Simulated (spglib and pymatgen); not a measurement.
**TiRh in P4/mmm**

Space group P4/mmm (No. 123); a = 2.941 Å, b = 2.941 Å, c = 3.411 Å, α = 90.00°, β = 90.00°, γ = 90.00°

```
atom  site  symmetry       x       y       z
----  ----  --------  ------  ------  ------
Ti      1d     4/mmm  0.5000  0.5000  0.5000
Rh      1a     4/mmm  0.0000  0.0000  0.0000
```

**Question.** Decompose the zone-centre vibrations into irreducible representations and say which are IR or Raman active.

**Answer.** Point group 4/mmm, 2 atoms in the primitive cell, 6 modes. Γ = 2A2u + 2Eu. Acoustic: A2u + Eu. IR active: A2u + Eu. Raman active: none. Silent: none. (Labels as in phonopy's character tables, standard setting.)

The structure is the DFT-relaxed one (GGA, GGA+U or r2SCAN) of Materials Project entry mp-2583. By spglib and pymatgen, symprec 0.01 Å.
